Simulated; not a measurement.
**Question.** NbAu₂ in space group P6/mmm (No. 191; Au on 2d, Nb on 1a) is relaxed with DFT-PBE with PAW potentials. What lattice parameters of the conventional cell result?

**Answer.** a = 4.691 Å, c = 2.762 Å.

The workflow started from an entry of the Crystallography Open Database (COD). Whether it is the stable phase at ambient conditions was not checked. The PBE relaxation kept the symmetry of its start; whether a distortion lowers the energy is not shown. The run is not spin-polarised. Axis ratios of metals converge slowly with the k-mesh, so a and c are less sure than the volume. Scalar-relativistic: spin–orbit coupling is off unless named, which matters more the heavier the elements.

Potentials: the later of the program's two PAW sets.
